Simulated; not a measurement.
Input:

Starting cell, NbP (NbAs type, space group I4_1md):

```xyz
4
Lattice="-1.6735 1.6735 5.7134 1.6735 -1.6735 5.7134 1.6735 1.6735 -5.7134" Properties=species:S:1:pos:R:3 pbc="T T T"
Nb     0.0000     0.0000    11.4185
Nb     0.0000     1.6735     2.8484
P      0.0000     0.0000     4.7618
P      1.6735     0.0000     1.9051
```

Scan: atom 2 (Nb, nearest neighbour P at 2.542 Å; its periodic images, 3.3 Å or more away, move with it) is displaced along Cartesian z, direction (0.000, 0.000, 1.000) in Cartesian axes, by s. The other atoms stay.

The numbers are results of PBE (plane waves to 420 eV, PAW, scalar-relativistic), not measurements. k mesh 16×16×16 (Γ-centred), Fermi-Dirac smearing 0.05 eV. The energy includes the smearing's −TS. Left out: 1 of 11 points, with atoms too close for the PAW data. With partly filled bands, energies and forces of such displacements shift with the k mesh and the smearing. At this level the bands of NbP touch or barely overlap. NbP is run without spin polarisation. NbP was placed on the NbAs prototype; in this space group it isn't among the measured cells at hand, so whether it has been observed is unchecked. NbP was relaxed with its symmetry unable to fall. ΔE is measured from the undisplaced structure.

The scan covers s from -0.760 to 0.608 Å in 10 points.

### Question
Is the energy the same for displacements of ±0.608 Å, and if not, which side lies higher?

### Answer
Not even: the positive side lies higher at ±0.608 Å. With its periodic images moving along, the atom's site symmetry in this cell is mm2.

### Question
What force acts on the atom along the line at s = -0.760 Å?

### Answer
5.30 eV/Å.

### Question
What is the force constant k = d²E/ds² of this move at s = 0?

### Answer
16.3 eV/Å².

(A displaced cell: forces are minus the slopes of the energy, force constants its curvatures, and phonons follow from these.)
